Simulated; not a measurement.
Consider the following.

FeBiO₃:
```yaml
crystal:
  lattice:
    - [4.72705, 2.85186, 0.00000]
    - [-4.72705, 2.85186, 0.00000]
    - [-3.41032, 0.00000, 4.53995]
  atoms:
    - { symbol: Bi, position: [0.89816, 0.39816, 0.24387] }
    - { symbol: Fe, position: [0.20460, 0.20460, 0.00000] }
    - { symbol: O, position: [0.03955, 0.96406, 0.77399] }
    - { symbol: O, position: [0.96406, 0.03955, 0.22601] }
    - { symbol: O, position: [0.01723, 0.51723, 0.68218] }
    - { symbol: Bi, position: [0.39816, 0.89816, 0.75613] }
    - { symbol: Fe, position: [0.70460, 0.70460, 0.50000] }
    - { symbol: O, position: [0.46406, 0.53955, 0.19850] }
    - { symbol: O, position: [0.53955, 0.46406, 0.80150] }
    - { symbol: O, position: [0.51723, 0.01723, 0.31782] }
```
The run is spin-polarised.

This is the PBEsol-relaxed structure. Tensor components refer to the Cartesian frame of this cell.

Q: All from PBEsol (plane waves, PAW), unless another level is named. Give the magnetic order.

A: antiferromagnetic.

Q: And the Born charges (a third of the trace)?

A: Bi +4.60, Fe +4.07, O -2.94 to -2.79 e.

Q: Next, the electronic dielectric constant ε∞ (DFPT)?

A: 14.3 (xx), 10.2 (yy), 13.7 (zz).

Space group Ima2. The start of the workflow was typed in or built on a structure type; neither database checked (COD, Materials Project) lists it. It is not the phase usual at ambient conditions (space group No. 161). The cell was relaxed with PBEsol under the symmetry of its start, as lowered by the spin order; whether a distortion lowers the energy is not shown. Magnetic state: antiferromagnetic, chosen from 5 collinear starts compared on coarse meshes (ties went to the first, and starts can fall back to one state), not a proven ground state. No Hubbard U is applied. Scalar-relativistic: spin–orbit coupling is off unless named, which matters more the heavier the elements.

Potentials: the later of the program's two PAW sets.
